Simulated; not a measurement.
An input:

Input:
```yaml
crystal:
  lattice:
    - [1.6132263596, -2.2995475221, 0.0]
    - [1.6132263596, 2.2995475221, 0.0]
    - [0.0, 0.0, 4.5629378]
  atoms:
    - { symbol: Ti, position: [0.5, 0.5, 0.5] }
    - { symbol: Nb, position: [0.0, 0.0, 0.0] }
kpoints:
  mp_grid: { grid: [15, 15, 9] }
basis: { xc_grid: 2 }
hamiltonian:
  xc: pbesol
  pseudopotentials: { kind: paw }
scf:
  occupations: { method: gaussian, width: 0.1 }
relax:
  f_tol: 0.002
  max_steps: 60
  cell: { stress_tol: 0.015 }
output: { eigenvalues: true }
```

How many symmetry operations and irreducible k-points will the run report?

8 operations, 320 of 2025 k-points.

With a cutoff of 420 eV, how many plane waves at Γ?

649.

It took around 50 core-seconds (rough) on shared server cores.

Space group Cmmm. The first step of the workflow began from a Materials Project structure, measured or hypothetical; the Crystallography Open Database copy checked does not list it. With Ti and Nb taken as one species the cell is close to the higher symmetry Im-3m (bcc), though slightly distorted from it, so it may be an ordered model of a mixed-site phase. Its standing as an ambient phase is unchecked. Symmetry was held in the PBEsol relaxation; whether a distortion lowers the energy is not shown. The run is not spin-polarised.

Potentials: the later of the program's two PAW sets.

The program is a plane-wave DFT code.
